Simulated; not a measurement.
The relaxed structure here is a generated cell of SiS2: the first start was made by placing the elements on the sites of a structure type, and the end was not matched to a known phase here, so it may be hypothetical.

One stationary structure of SiS$_{2}$. These are r2SCAN (plane waves to 500 eV, PAW, scalar-relativistic) values and carry that method's errors.

```
CELL_PARAMETERS angstrom
      4.91891     0.00000     0.00000
      0.00000     4.91891     0.00000
      0.00000     0.00000     4.91891
ATOMIC_POSITIONS crystal
  S  0.75000 0.75000 0.75000
  S  0.75000 0.25000 0.25000
  S  0.25000 0.75000 0.25000
  S  0.25000 0.25000 0.75000
  Si 0.00000 0.00000 0.00000
  Si 0.50000 0.50000 0.50000
```

### Question
Find the space group and the Wyckoff positions (tolerance 0.01 Å).

### Answer
Space group Pn-3m, origin choice 1 (No. 224); a = b = c = 4.9189 Å, α = β = γ = 90.00°

```json
[
 {"atom": "S", "site": "4c", "symmetry": ".-3m", "x": "0.7500", "y": "0.7500", "z": "0.7500"},
 {"atom": "Si", "site": "2a", "symmetry": "-43m", "x": "0.0000", "y": "0.0000", "z": "0.0000"}
]
```

This is the AFLOW prototype A2B_cP6_224_b_a (C3, as in Cu2O).

### Question
Give the shortest distances between elements (the closest pairs, up to four, under 3.6 Å).

### Answer
S–Si 2.13 Å; S–S 3.48 Å.

```yaml
volume_per_atom: 19.84 Å³
band_gap: no gap (metallic)
Density of states at the Fermi level: about 0.36 states/eV/atom (0.05 eV Fermi–Dirac broadening, 10×10×10 k-mesh)
```

No spin polarisation in the result.

The run could not lower the symmetry of its start; a shaken copy of this end point relaxes with r2SCAN to Pc (No. 7) at a tolerance of 0.01 Å, P4₂nm (No. 102) at 0.1 Å, 0.13 eV/atom lower.
